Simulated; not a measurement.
Ge3N4 in space group Fd-3m (No. 227; Ge on 16c, Ge on 8b, N on 32e) at seven volumes, the unnamed program at the LDA level (PAW), atoms relaxed at each in a fixed cubic cell. One row is withheld.

| V (Å³/atom) | P (GPa) | gap on the k-mesh (eV) |
|---|---|---|
| 8.846 | 29.15 | 2.51 |
| 9.138 | ? | ? |
| 9.429 | 8.13 | 2.27 |
| 9.721 | 0.00 | 2.17 |
| 10.013 | -6.85 | 2.07 |
| 10.304 | -12.61 | 1.81 |
| 10.596 | -17.44 | 1.46 |

Task: Fit the shown pressures and predict the withheld one.

Result: Third-order Birch–Murnaghan: P = (3/2)B₀(x^(7/2) − x^(5/2))[1 + (3/4)(B′ − 4)(x − 1)] with x = (V₀/V)^(2/3). Least squares on the six rows gives V₀ = 9.721 Å³/atom, B₀ = 247.7 GPa, B′ = 4.68. At V = 9.138, x = 1.0421 and P = 17.71 GPa. The run itself gave 17.76 GPa.

Task: Do the same for the gap.

Result: A parabola in y = ln(V/V₀) gives E_g = 2.19 + (-5.6)y + (-27)y² eV; at y = -0.0618 that is 2.44 eV. The run gave 2.39 eV, so one parabola does not hold over the whole range; the edges may move to other bands or points.

Symmetry was held in the LDA relaxation. Scalar-relativistic: spin–orbit coupling is off unless named, which matters more the heavier the elements.

Potentials: the later of the program's two PAW sets.
